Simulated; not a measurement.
KHgAs:
```
CELL_PARAMETERS angstrom
      4.61034     0.00000     0.00000
     -2.30517     3.99267     0.00000
      0.00000     0.00000    10.24583
ATOMIC_POSITIONS crystal
  K  0.00000 0.00000 0.50000
  K  0.00000 0.00000 0.00000
  Hg 0.66667 0.33333 0.25000
  Hg 0.33333 0.66667 0.75000
  As 0.66667 0.33333 0.75000
  As 0.33333 0.66667 0.25000
```

PBE in a plane-wave PAW code gives no gap without spin–orbit coupling.

What happens when spin–orbit coupling is switched on?

A gap of about 0.10 eV opens (the smaller of those on the k-mesh and on the standard path; no search for the edges was made).

Space group P6_3/mmc. The first step of the workflow began from a Materials Project structure, measured or hypothetical; the Crystallography Open Database files this formula in space group No. 194, but the cells were not matched. Whether it is the stable phase at ambient conditions was not checked. Symmetry was held in the PBE relaxation; of distortions, only those at the zone centre were tested. A small band overlap can be real or an error of a semilocal functional.

Potentials: the later of the program's two PAW sets.
